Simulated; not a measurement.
## Ge3H as a free-standing sheet: computed properties

Ge$_{3}$H:
```
Ge3H
1.0
    4.06820     0.00000     0.00000
   -2.03410     3.52317     0.00000
    0.00000     0.00000    47.00000
Ge H
6 2
Direct
  0.00000   0.00000   0.42166
  0.33333   0.66667   0.43843
  0.33333   0.66667   0.49117
  0.66667   0.33333   0.50883
  0.66667   0.33333   0.56157
  0.00000   0.00000   0.57834
  0.00000   0.00000   0.38849
  0.00000   0.00000   0.61151
```
Free-standing layer in the xy plane with vacuum along z and no interaction between images.

Method: plane-wave PAW PBE. Lattice and atoms are relaxed at this level; other levels are named.

Structure:

```json
{
 "In-plane lattice": "a = 4.068 Å",
 "distance_between_the_outermost_nuclei": "10.48 Å"
}
```

Electronic structure:

```json
{
 "band_gap": "0.36 eV (direct)",
 "valence_band_maximum": "at Γ",
 "conduction_band_minimum": "at Γ",
 "Ionisation potential (Kohn–Sham)": "4.50 eV",
 "Electron affinity (Kohn–Sham)": "4.15 eV",
 "Electron effective mass, in the valley at Γ": "0.055 mₑ",
 "Hole effective mass, in the valley at Γ": "band 1: 0.67 mₑ; band 2: 0.030 mₑ"
}
```

Space group P-3m1 (diamond (111) sheet of 3 bilayers). The layer was typed in or built on a layer type; whether it exists free-standing was not checked. The cell was relaxed with PBE under the symmetry of its start; whether a distortion lowers the energy is not shown. Scalar-relativistic: spin–orbit coupling is off unless named, which matters more the heavier the elements.

Potentials: the later of the program's two PAW sets.
